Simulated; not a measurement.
Computed properties of ZnSnO3

ZnSnO₃:
```yaml
crystal:
  lattice:
    - [2.63500, 1.52132, 4.67356]
    - [-2.63500, 1.52132, 4.67356]
    - [0.00000, -3.04264, 4.67356]
  atoms:
    - { symbol: Zn, position: [0.29384, 0.29384, 0.29384] }
    - { symbol: Zn, position: [0.79384, 0.79384, 0.79384] }
    - { symbol: Sn, position: [0.01178, 0.01178, 0.01178] }
    - { symbol: Sn, position: [0.51178, 0.51178, 0.51178] }
    - { symbol: O, position: [0.72467, 0.11732, 0.40267] }
    - { symbol: O, position: [0.40267, 0.72467, 0.11732] }
    - { symbol: O, position: [0.11732, 0.40267, 0.72467] }
    - { symbol: O, position: [0.90267, 0.61732, 0.22467] }
    - { symbol: O, position: [0.22467, 0.90267, 0.61732] }
    - { symbol: O, position: [0.61732, 0.22467, 0.90267] }
```

Space group R3c (No. 161); conventional cell a = b = 5.2700 Å, c = 14.0207 Å, α = β = 90.00°, γ = 120.00°.

Method: plane-wave PAW r²SCAN. The cell and atoms are relaxed at this level. Other levels are named where they apply.

Cell and energy:

```
Item                                                          Result
-----------------------------------------------------  -------------
Volume per atom                                             11.24 Å³
Density                                                   6.86 g/cm³
Formation energy from the elements (no fitted shifts)  -1.72 eV/atom
```

Electronic structure:

```
Item                                                                           Value
------------------------------------------------  ----------------------------------
Band gap                                                            2.00 eV (direct)
Valence-band maximum                                                            at Γ
Conduction-band minimum                                                         at Γ
Electron effective mass                                          0.22 mₑ (isotropic)
Electron effective mass with spin–orbit coupling                 0.22 mₑ (isotropic)
Hole effective mass, band 1 of 2 at the edge            6.2 along x, 13 along z (mₑ)
Hole effective mass, band 2 of 2 at the edge           0.92 along x, 13 along z (mₑ)
Hole effective mass with spin–orbit coupling      1.6, 1.6, 11 mₑ (principal values)
HSE06 gap on the r²SCAN cell                                                 3.14 eV
Gap with spin–orbit coupling                                                 1.99 eV
```

Mechanics:

```
Property                             Result
----------------------------------  -------
Bulk modulus (Birch–Murnaghan fit)  191 GPa
Pressure derivative B′                  4.4
```

Charges:

```
Item                                   Value
-------------  -----------------------------
Bader charges  Zn +1.35, Sn +2.59, O -1.31 e
```

The cell was relaxed with r²SCAN under the symmetry of its start. The references are the lowest solids computed at this level, not always the standard phases (solids in place of the gases). Scalar-relativistic: spin–orbit coupling is off unless named, which matters more the heavier the elements.

Potentials: the later of the program's two PAW sets.
